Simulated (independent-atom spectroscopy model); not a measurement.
# Simulated characterisation of Li₂ZrN₂

Density 4.371 g/cm³ (from a DFT-relaxed cell); formula mass 133 g/mol; mass fractions Li 10.4 %, Zr 68.5 %, N 21.0 %.

**Electron mean free paths.** Calculated: TPP-2M for λ, Dirac partial waves of free atoms for elastic scattering, and the effective attenuation length L = λ(1 − 0.738 ω), ω being the single-scattering albedo. The TPP-2M gap parameter is set to 0, which shortens the paths if the solid is an insulator. Both formulas are extrapolated above 2 keV.

TPP-2M valence count per formula unit: 16; free-electron plasmon energy 20.9 eV.

| energy (eV) | inelastic λ (nm) | elastic (nm) | transport (nm) | albedo | attenuation length (nm) |
| --- | --- | --- | --- | --- | --- |
| 200 | 0.687 | 0.378 | 1.48 | 0.317 | 0.527 |
| 300 | 0.873 | 0.498 | 2.19 | 0.285 | 0.689 |
| 500 | 1.23 | 0.697 | 3.78 | 0.245 | 1.01 |
| 550 | 1.31 | 0.742 | 4.23 | 0.237 | 1.08 |
| 688 | 1.54 | 0.859 | 5.51 | 0.219 | 1.29 |
| 1400 | 2.65 | 1.39 | 13.8 | 0.161 | 2.34 |
| 2000 | 3.52 | 1.78 | 22.6 | 0.135 | 3.17 |
| 10000 | 13.4 | 5.74 | 258 | 0.049 | 12.9 |

**Electron-excited X-ray lines.** Line intensities are computed for a thin foil, without absorption or detector efficiency. Only a fixed set of main lines is modelled (Kα, Kβ; from Sc Lℓ, Lη, Lα, Lβ1-4,6,15, Lγ1-3; from Gd Mα and Mβ, which are rough), and Siegbahn partners within 80 eV are merged at their weighted mean. Lines under 0.5 % are left out.

Conditions: 60 keV beam, spectrum up to 20 keV.

```
energy (keV)  assignment  relative intensity
       0.392     N Kα1,2                93.8
       1.792       Zr Lℓ                 3.9
       1.876       Zr Lη                 1.3
       2.042    Zr Lα1,2               100.0
       2.124      Zr Lβ1                41.2
       2.171      Zr Lβ6                0.63
       2.196    Zr Lβ3,4                 6.5
       2.219   Zr Lβ2,15                 1.2
       2.304      Zr Lγ1                0.50
       2.503    Zr Lγ2,3                0.95
      15.691      Zr Kα2                10.5
      15.775      Zr Kα1                20.1
      17.662    Zr Kβ1,3                 5.0
      17.969      Zr Kβ2                0.72
```

**Photoelectron survey.** Peak areas are calculated for a homogeneous solid (computed cross sections, dipole angular factors, TPP-2M paths, tabulated binding energies of the elements, no chemical shifts). The TPP-2M gap parameter is set to 0, which shortens the paths if the solid is an insulator. At this photon energy non-dipole terms are ignored and TPP-2M is extrapolated. Listed are full shells bound by more than 14 eV, with kinetic energy above 150 eV and area above 1 % of the strongest (a doublet is listed only if both partners pass the cuts on binding and kinetic energy, and then whole if its stronger partner passes 1 %); Auger lines and the 2s levels of N, O and F are left out, and shallow levels are bands in real solids.

Conditions: photon energy 9251.7 eV, 54.7° between source and analyser.

| binding energy (eV) | assignment | relative intensity |
| --- | --- | --- |
| 27.1 | Zr 4p3/2 | 2.5 |
| 28.5 | Zr 4p1/2 | 1.4 |
| 50.6 | Zr 4s | 3.7 |
| 178.8 | Zr 3d5/2 | 2.2 |
| 181.1 | Zr 3d3/2 | 1.5 |
| 329.8 | Zr 3p3/2 | 18.4 |
| 343.5 | Zr 3p1/2 | 10.4 |
| 401.6 | N 1s | 5.6 |
| 430.3 | Zr 3s | 21.9 |
| 2223.0 | Zr 2p3/2 | 99.9 |
| 2307.0 | Zr 2p1/2 | 56.2 |
| 2532.0 | Zr 2s | 100.0 |

**Core-loss edges.** Simulated for a thin specimen: atoms × partial cross section (first Born approximation, Dirac-Hartree-Slater continuum), single scattering, no white lines or giant resonances. Listed are K, p, d and f edges from 35 to 3200 eV; where a pair is split by more than 0.35 of the window only the lower edge is given, and overlap of windows is ignored.

Conditions: 80 keV beam, collection semi-angle 50 mrad, window 100 eV.

```csv
edge (eV),assignment,relative intensity,cross section (b)
55,Li K,100.0,131000
179,"Zr M4,5",28.9,75700
330,"Zr M2,3",3.5,9190
402,N K,4.4,5710
2223,Zr L3,0.088,231
```
